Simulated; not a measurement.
Relaxed-ion elastic tensor of HfSi (CsCl type, space group No. 221) in GPa (Voigt order), DFT-PBEsol with PAW potentials; density 9.99 g/cm³, 17.18 Å³ per atom.

```tsv
	1	2	3	4	5	6
1	-48.4	225	225	0.0	0.0	0.0
2	225	-48.4	225	0.0	0.0	0.0
3	225	225	-48.4	0.0	0.0	0.0
4	0.0	0.0	0.0	-109	0.0	0.0
5	0.0	0.0	0.0	0.0	-109	0.0
6	0.0	0.0	0.0	0.0	0.0	-109
```

### Question
Is the crystal mechanically stable?

### Answer
No: the smallest eigenvalue of C is -273 GPa.

Space group Pm-3m (CsCl type). The cell is a constructed one: a structure type filled with these elements; neither database checked (COD, Materials Project) lists it. COD files the formula under space group No. 62, so this cell is another polymorph or a model. Its standing as an ambient phase is unchecked. The cell was relaxed with PBEsol under the symmetry of its start. At this level the phase is mechanically unstable. No spin polarisation was allowed. As this level gives no gap, shear constants depend on the k-mesh and smearing (Fermi–Dirac, 0.1 eV here). Scalar-relativistic: spin–orbit coupling is off unless named, which matters more the heavier the elements.

Potentials: the earlier of the program's two PAW sets. The files were generated under PBE; for other functionals the program regenerates the frozen cores, and for LDA and PBEsol the local potential too.
